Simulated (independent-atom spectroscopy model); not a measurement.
Simulated characterisation of YbSn₃

Density 8.298 g/cm³ (from a DFT-relaxed cell); formula mass 529 g/mol; mass fractions Yb 32.7 %, Sn 67.3 %.

**Ion backscattering.** Calculated for a thin film: kinematic factor at the mean atomic weight, Rutherford cross section in the laboratory frame with L'Ecuyer screening, area = atoms × cross section. Energy loss, isotope splitting and nuclear resonances are left out, resolution is ideal, and atoms about as light as the ion give no peak.

Conditions: 2.3 MeV ⁴He ions, scattering angle 120°.

```
energy (keV)  assignment  relative intensity  kinematic factor  cross section (b/sr)
        2079          Sn               100.0            0.9038                  4.31
        2146          Yb                65.1            0.9329                  8.42
```

**Neutron scattering length density.** Computed from tabulated neutron scattering lengths and cross sections; absorption goes as the wavelength, and magnetic scattering is left out.

Wavelength 1.798 Å.

```
Scattering length density                                : 2.94 × 10⁻⁶ Å⁻²
Critical q                                               : 0.0121 Å⁻¹
Absorption coefficient                                   : 0.346 cm⁻¹
Incoherent coefficient                                   : 0.0384 cm⁻¹
N × coherent cross section (no crystal structure)        : 0.321 cm⁻¹
1/e length, absorption and incoherent                    : 26.0 mm
X-ray scattering length density at Cu Kα (rₑNΣf₁, Henke) : 56.7 × 10⁻⁶ Å⁻²
```
